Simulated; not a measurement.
Relaxing Mg₂Zn

These are results of DFT PBE, scalar-relativistic, plane waves, PAW, not measurements. (420 eV cutoff, 15×15×6 k-mesh, Gaussian smearing of 0.10 eV, no spin polarisation)

What was changed in Al2Zn: Al → Mg on all its sites, cell and atoms relaxed.

Input:

```yaml
crystal:
  lattice:
    - [3.0250813401, 0.0, 0.0]
    - [-1.5125406701, 2.6197972891, 0.0]
    - [0.0, 0.0, 7.5289374202]
  atoms:
    - { symbol: Mg, position: [0.3333333333, 0.6666666667, 0.3306258613] }
    - { symbol: Mg, position: [0.6666666667, 0.3333333333, 0.6693741387] }
    - { symbol: Zn, position: [0.0, 0.0, 0.0] }
basis:
  ecutwfc: 420
kpoints:
  mp_grid: { grid: [15, 15, 6] }
hamiltonian:
  xc: pbe
scf:
  occupations: { method: gaussian, width: 0.1 }
output:
  forces: true
  stress: true
  eigenvalues: true
relax:
  adjacent_minimum: "off"
  f_tol: 0.01
  max_steps: 60
  cell: { stress_tol: 0.1 }
```

F is the free energy. Steps run on the plane waves of an earlier cell, but the last one, and at times one on the way, on a freshly chosen basis, so a repeated geometry can differ a little in energy.

Steps:

| step | F − F(1) (eV) | largest force component (eV/Å) | V (Å³/atom) | P (GPa) |
| --- | --- | --- | --- | --- |
| 1 | 0.0000 | 0.431 | 19.889 | 0.94 |
| 2 | -0.0924 | 0.004 | 20.343 | -0.12 |
| 3 | -0.1124 | 0.147 | 20.296 | 0.30 |
| 4 | -0.1171 | 0.015 | 20.437 | -0.16 |
| 5 | -0.1173 | 0.001 | 20.375 | -0.04 |
| 6 | -0.1175 | 0.001 | 20.375 | -0.04 |

Relaxed structure:

```
CELL_PARAMETERS angstrom
3.15280 0.00000 0.00000
-1.57640 2.73040 0.00000
0.00000 0.00000 7.10056
ATOMIC_POSITIONS crystal
Mg 0.33333 0.66667 0.31484
Mg 0.66667 0.33333 0.68516
Zn 0.00000 0.00000 0.00000
```

Symmetry: P-3m1, No. 164, trigonal system. Conventional cell: a = 3.153 Å, b = 3.153 Å, c = 7.101 Å, α = 90.00°, β = 90.00°, γ = 120.00°. Around Mg (site symmetry 3m) lie 3 Zn at 2.88 Å and 9 Mg at 3.15 to 3.20 Å. Zn (site symmetry -3m) has 6 Mg at 2.88 Å and 6 Zn at 3.15 Å as nearest neighbours.

The run converged. The run took about 50 core-seconds.